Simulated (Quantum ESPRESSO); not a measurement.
**Ga in AlN: quadrupolar couplings**

Host, cell and atoms relaxed with PBE and no dispersion term (field gradients by a PBE PAW density (pw.x of a modified build of Quantum ESPRESSO, JTH datasets) with the all-electron reconstruction of Petrilli and co-workers, 25 Ha, k-mesh 8×8×5 through Γ):

```
site             site symmetry  Vzz (a.u.)   η_Q        ∣C_Q∣ (MHz)
---------------  -------------  ----------  ----  -----------------
Al (atoms 1, 2)             3m       0.047  0.00        1.62 (²⁷Al)
N (atoms 3, 4)              3m  under 0.02     –  under 0.096 (¹⁴N)
```

Its cell: a = 3.133 Å, b = 3.133 Å, c = 5.023 Å, α = 90.00°, β = 90.00°, γ = 120.00°.

Changed cell (atom 1 is the new one; 25 Ha, k-mesh 8×8×5 through Γ):

```yaml
crystal:
  lattice:
    - [3.17329, 0.00000, 0.00000]
    - [-1.58664, 2.74815, 0.00000]
    - [0.00000, 0.00000, 5.14259]
  atoms:
    - { symbol: Ga, position: [0.66667, 0.33333, 0.50173] }
    - { symbol: Al, position: [0.33333, 0.66667, 0.99976] }
    - { symbol: N, position: [0.66667, 0.33333, 0.88720] }
    - { symbol: N, position: [0.33333, 0.66667, 0.37132] }
```
The cell was made here from a computed Materials Project entry: one of 2 Al replaced by Ga, cell and atoms relaxed (PBE without dispersion, pw.x of Quantum ESPRESSO, symmetry kept). The parent is AlN in P6₃mc. The swapped cell is a model, not a known phase. Stability against distortions was not tested.

Quadrupole moments taken as inputs (sizes, barn, from the tables of PySCF and pymatgen): ²⁷Al 0.1466, ¹⁴N 0.0204, ⁶⁹Ga 0.171.

Convention: |Vzz| is the largest principal value, η_Q = (Vxx − Vyy)/Vzz, |C_Q| = |eQVzz/h|. Cores are frozen. Against all-electron runs on small test molecules, this scheme's |Vzz| missed by −8 % on Ga, −7 % on Al, under 1 % on N.

Question: What do the sites of the changed cell show?

Answer: 
```tsv
site	distance to atom 1 (Å)	Vzz (a.u.)	η_Q	∣C_Q∣ (MHz)
Ga (atom 1)	–	0.107	0.00	4.32
Al (atom 2)	3.15	0.026	0.00	0.88
N1 (atom 3)	1.98	0.183	0.00	0.88
N2 (atom 4)	1.95	-0.151	0.00	0.72
```
The swap repeats in every cell, so this is an ordered compound and not a dilute impurity.
